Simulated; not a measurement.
# TiV$_{3}$O$_{8}$ (Immm) at 2 levels of theory

One geometry, relaxed with PBE; plane waves with PAW potentials, scalar-relativistic. Collinear spin, ending at -3.0 μB a primitive cell. Gaps are the least over mesh and band path; pressure is positive in compression.

```cif
data_structure
_symmetry_space_group_name_H-M 'Immm'
_symmetry_Int_Tables_number 71
_cell_length_a 5.7480
_cell_length_b 6.4850
_cell_length_c 6.5222
_cell_angle_alpha 90.000
_cell_angle_beta 90.000
_cell_angle_gamma 90.000
_cell_volume 243.12
loop_
_atom_site_label
_atom_site_type_symbol
_atom_site_symmetry_multiplicity
_atom_site_Wyckoff_symbol
_atom_site_fract_x
_atom_site_fract_y
_atom_site_fract_z
_atom_site_occupancy
Ti1 Ti 2 c 0.00000 0.00000 0.50000 1
V1 V 4 e 0.74683 0.00000 0.00000 1
V2 V 2 d 0.00000 0.50000 0.00000 1
O1 O 8 n 0.25459 0.19953 0.50000 1
O2 O 4 j 0.50000 0.00000 0.19947 1
O3 O 4 i 0.00000 0.00000 0.19387 1
```

```
level  cutoff (eV)    k mesh  gap (eV)  pressure (GPa)  largest moment (μB)
  PBE          420  10×10×10         0             0.0                 0.81
```

Task: What comes out on the same cell with PBEsol?

Result:
```tsv
level	cutoff (eV)	k mesh	gap (eV)	pressure (GPa)	largest moment (μB)
PBEsol	420	10×10×10	0	-7.7	0.80
```

It was reached by relaxing an invented guess, and it needn't be the stable form of this composition.

Cost: 3 of the runs behind this (inputs of 12 atoms) took 5.5 to 16 min of wall time each, on 4 threads of Intel Xeon at 2.5 GHz (Skylake/Cascade Lake). For example: PBEsol single point, 7.9 min; PBE cell relaxation, 16 min. The times give a sense of scale, and aren't a controlled comparison. The hosts were shared, and the program was a development build.
